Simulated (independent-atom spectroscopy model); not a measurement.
**Angle-resolved photoemission from 5.4 nm ZnO on Si**

Simulated: angle-resolved photoelectron peak ratio of a uniform film on a substrate, with effective attenuation lengths from TPP-2M inelastic mean free paths (nominal band gaps) corrected for elastic scattering by the single-scattering albedo, Dirac-Hartree-Slater cross sections, magic-angle geometry in the dipole approximation. Angles are from the surface normal. Film ZnO (5.04 g/cm³) on Si (2.33 g/cm³), photon energy 1253.6 eV, peaks Zn 2p3/2 (film) and Si 2s (substrate).

Attenuation lengths: 0.573 nm for the film peak in the film, 1.86 nm for the substrate peak in the film and 2.33 nm in the substrate.

The ratio is R = R∞·[1 − exp(−d/(L_f cos θ))]/exp(−d/(L_s cos θ)), with L_f and L_s the first two lengths and R∞ = 3.846 the ratio of the bulk signals, which holds the third.

```
emission angle (°)  film/substrate ratio
                 0                  69.9
                10                  73.1
                20                  84.2
                30                   109
                40                   169
                45                   232
```
